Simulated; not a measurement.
A starting guess for GePt:

```
CELL_PARAMETERS angstrom
      5.71900     0.00000     0.00000
      0.00000     3.69700     0.00000
      0.00000     0.00000     6.08400
ATOMIC_POSITIONS crystal
  Pt 0.99950 0.25000 0.19080
  Pt 0.50050 0.75000 0.69080
  Pt 0.49950 0.25000 0.30920
  Pt 0.00050 0.75000 0.80920
  Ge 0.18500 0.25000 0.59000
  Ge 0.31500 0.75000 0.09000
  Ge 0.68500 0.25000 0.91000
  Ge 0.81500 0.75000 0.41000
```

**Question.** What pressure and largest force component does r²SCAN (plane waves, PAW) find here?

**Answer.** 3.3 GPa and 0.12 eV/Å.

**Question.** Cell and atoms are relaxed under the start's symmetry. What changes?

**Answer.** The volume grows by 2.1 % and the energy changes by -5 meV/atom; space group Pnma. Structure at the end of this first relaxation, on a coarse k-mesh:
```
CELL_PARAMETERS angstrom
      5.77683     0.00000     0.00000
      0.00000     3.70761     0.00000
      0.00000     0.00000     6.13419
ATOMIC_POSITIONS crystal
  Pt 0.99523 0.25000 0.19324
  Pt 0.50477 0.75000 0.69324
  Pt 0.49523 0.25000 0.30676
  Pt 0.00477 0.75000 0.80676
  Ge 0.18642 0.25000 0.58701
  Ge 0.31358 0.75000 0.08701
  Ge 0.68642 0.25000 0.91299
  Ge 0.81358 0.75000 0.41299
```

Symmetry was held in the r²SCAN relaxation. The run is not spin-polarised. Scalar-relativistic: spin–orbit coupling is off unless named, which matters more the heavier the elements.

Potentials: the later of the program's two PAW sets.
